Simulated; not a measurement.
Starting cell, Na₂Se (anti-fluorite):

```
Na2Se
1.0
    0.00000     3.32212     3.32212
    3.32212     0.00000     3.32212
    3.32212     3.32212     0.00000
Na Se
2 1
Direct
  0.25000   0.25000   0.25000
  0.75000   0.75000   0.75000
  0.00000   0.00000   0.00000
```

The atoms are displaced by Q × the pattern below (from a DFPT mode at Γ, largest move 1; Q in Å), at fixed cell. It is one choice among 3 degenerate patterns.

```
atom      x      y       z
----  -----  -----  ------
Na1   0.000  0.000   1.000
Na2   0.000  0.000   1.000
Se3   0.000  0.000  -0.582
```

Calculation: LDA (plane waves to 420 eV, PAW, scalar-relativistic). k mesh 9×9×9 (Γ-centred), Fermi-Dirac smearing 0.05 eV. The energy includes the smearing's −TS. Stress and pressure are positive under compression. Na2Se was relaxed with its symmetry unable to fall. The zero of ΔE is the undisplaced structure.

Question: Estimate the ΔE (meV/cell) and P (GPa) for Q (Å) = -0.180, -0.120, -0.090, 0.030, 0.060, 0.090, 0.120, 0.180.

Answer: 
```csv
Q (Å),ΔE (meV/cell),P (GPa)
-0.180,122.0,0.85
-0.120,54.6,0.38
-0.090,30.8,0.22
0.030,3.4,0.03
0.060,13.7,0.10
0.090,30.8,0.22
0.120,54.6,0.38
0.180,122.0,0.85
```

(A displaced cell: forces are minus the slopes of the energy, force constants its curvatures, and phonons follow from these.)
